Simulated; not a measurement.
Relaxed-ion elastic tensor of AlPd (CsCl type, space group No. 221) in GPa (Voigt order), DFT-r²SCAN with PAW potentials; density 7.80 g/cm³, 14.20 Å³ per atom.

```
 213   150   150   0.0   0.0   0.0
 150   213   150   0.0   0.0   0.0
 150   150   213   0.0   0.0   0.0
 0.0   0.0   0.0  92.0   0.0   0.0
 0.0   0.0   0.0   0.0  92.0   0.0
 0.0   0.0   0.0   0.0   0.0  92.0
```

Problem. Is the crystal mechanically stable?

Solution. Yes: the smallest eigenvalue of C is 62.9 GPa.

Problem. Work out the Voigt, Reuss and Hill averages.

Solution. K_V = 171, K_R = 171, K_H = 171; G_V = 67.8, G_R = 52.0, G_H = 59.9 GPa.

Problem. Give Young's modulus, Poisson's ratio, Pugh's ratio and the universal anisotropy index.

Solution. E = 9KG/(3K + G) = 161 GPa; ν = 0.34; K/G = 2.85 (ductile by the Pugh limit of 1.75); A_U = 5G_V/G_R + K_V/K_R − 6 = 1.52.

Problem. Estimate the sound speeds and the Debye temperature.

Solution. v_l = √((K + 4G/3)/ρ) = 5670 m/s, v_t = √(G/ρ) = 2770 m/s, mean 3110 m/s; Θ = (h/k)(3n/4πV)^(1/3) v_m = 383 K.

Problem. Give the Zener ratio and Young's modulus along [100], [110] and [111].

Solution. A = 2C44/(C11 − C12) = 2.93; 1/E = S11 − 2(S11 − S12 − S44/2)Γ with Γ = 0, 1/4, 1/3 gives 88.9, 166, 234 GPa.

Problem. Solve the Christoffel equation for the three sound speeds along [100], [110], [111].

Solution. Eigenvalues of C_ijkl n_j n_l equal ρv². In km/s, slowest first: [100] 3.43, 3.43, 5.22; [110] 2.01, 3.43, 5.92; [111] 2.57, 2.57, 6.13.

Space group Pm-3m (CsCl type). The start of the workflow was typed in or built on a structure type; the Crystallography Open Database copy checked does not list it. Its standing as an ambient phase is unchecked. The cell was relaxed with r²SCAN under the symmetry of its start; its stability against distortions is not shown here. The run is not spin-polarised. As this level gives no gap, shear constants depend on the k-mesh and smearing (Fermi–Dirac, 0.1 eV here).

Potentials: the later of the program's two PAW sets.
